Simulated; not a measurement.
Polymorphs of BaF2, each relaxed with PBEsol in a plane-wave PAW code:

A: P6_3/mmc
a = b = 4.3575 Å, c = 5.9962 Å, α = β = 90.00°, γ = 120.00°

| atom | site | symmetry | x | y | z |
|---|---|---|---|---|---|
| Ba | 2c | -6m2 | 0.3333 | 0.6667 | 0.2500 |
| F | 2a | -3m. | 0.0000 | 0.0000 | 0.0000 |
| F | 2d | -6m2 | 0.6667 | 0.3333 | 0.2500 |

B: Pnma
a = 6.6428 Å, b = 4.0136 Å, c = 7.8573 Å, α = 90.00°, β = 90.00°, γ = 90.00°

```
atom  site  symmetry       x       y       z
----  ----  --------  ------  ------  ------
Ba      4c       .m.  0.2498  0.7500  0.1145
F       4c       .m.  0.0278  0.2500  0.3329
F       4c       .m.  0.1413  0.2500  0.9297
```

C: fluorite (Fm-3m)
a = b = c = 6.1378 Å, α = β = γ = 90.00°

| atom | site | symmetry | x | y | z |
|---|---|---|---|---|---|
| Ba | 4a | m-3m | 0.0000 | 0.0000 | 0.0000 |
| F | 8c | -43m | 0.2500 | 0.2500 | 0.2500 |

**Question.** Rank these by energy per atom at 0 K (lowest first), as PBEsol gives it.

**Answer.** C (+0 meV/atom), B (+32 meV/atom), A (+117 meV/atom)

**Question.** Give each one's gap.

**Answer.** A 5.98 eV; B 7.06 eV; C 6.83 eV.

Not the usual ambient phase: A; B. All cells were relaxed under the symmetry of their starts (and spin orders); stability against distortions was not tested throughout. Spin–orbit coupling is left out wherever it is not named.

Energies hold the estimated change up to a 700 eV cutoff; steps of a few meV lie near the error of the meshes.

Potentials: the later of the program's two PAW sets.
